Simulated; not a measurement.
TiPbO$_{3}$ (tetragonal-perovskite type, space group P4mm)

```yaml
crystal:
  lattice:
    - [3.86044, 0.00000, 0.00000]
    - [0.00000, 3.86044, 0.00000]
    - [0.00000, 0.00000, 4.26010]
  atoms:
    - { symbol: Ti, position: [0.50000, 0.50000, 0.46587] }
    - { symbol: Pb, position: [0.00000, 0.00000, 0.00599] }
    - { symbol: O, position: [0.50000, 0.50000, 0.87936] }
    - { symbol: O, position: [0.50000, 0.00000, 0.37739] }
    - { symbol: O, position: [0.00000, 0.50000, 0.37739] }
```

This relaxed cell (volume V₀) is scaled evenly in all directions, its shape held. The atoms relax within the cell's symmetry.

These are PBEsol (plane waves to 420 eV, PAW, scalar-relativistic) values and carry that method's errors. k mesh 9×9×8 (Γ-centred), Fermi-Dirac smearing 0.05 eV. The energy includes the smearing's −TS. Stress and pressure are positive under compression. With the shape held, the modulus is that of even scaling; a crystal free to change shape is softer. Spin-orbit coupling is left out, though Pb is heavy. TiPbO3 is run without spin polarisation. TiPbO3 was relaxed with its symmetry unable to fall. ΔE is measured from the relaxed starting cell.

```json
[
 {"V (Å³/atom)": "11.936", "ΔE (meV/atom)": "18.7"},
 {"V (Å³/atom)": "12.088", "ΔE (meV/atom)": "11.6"},
 {"V (Å³/atom)": "12.241", "ΔE (meV/atom)": "withheld"},
 {"V (Å³/atom)": "12.393", "ΔE (meV/atom)": "2.7"},
 {"V (Å³/atom)": "12.545", "ΔE (meV/atom)": "0.7"},
 {"V (Å³/atom)": "12.698", "ΔE (meV/atom)": "0.0"},
 {"V (Å³/atom)": "12.850", "ΔE (meV/atom)": "0.6"},
 {"V (Å³/atom)": "13.002", "ΔE (meV/atom)": "2.4"},
 {"V (Å³/atom)": "13.155", "ΔE (meV/atom)": "5.3"},
 {"V (Å³/atom)": "13.307", "ΔE (meV/atom)": "9.2"},
 {"V (Å³/atom)": "13.459", "ΔE (meV/atom)": "14.0"}
]
```

Problem. Fit a third-order Birch-Murnaghan form (E₀, V₀, B₀, B₀′ free) to the given rows and predict ΔE at V = 12.241.

Solution. Least squares on the 10 given rows: ΔE = E₀ + (9V₀B₀/16)·y²·[2 + (B₀′ − 4)y], y = (V₀/V)^(2/3) − 1, with V₀ = 12.698 Å³/atom, B₀ = 113.1 GPa (160.2 GPa = 1 eV/Å³; the term in eV is multiplied by 1000), B₀′ = 6.11, E₀ = -0.01 meV/atom; root-mean-square residual 0.02 meV/atom. At 12.241 the fit gives 6.3 meV/atom; the calculation gives 6.3 meV/atom, the same to the digits shown. For the pressure the fit gives 4.6 GPa against the computed 4.7 GPa.

(Under strain, the slope of the energy per volume gives the stress and its curvature an elastic modulus.)
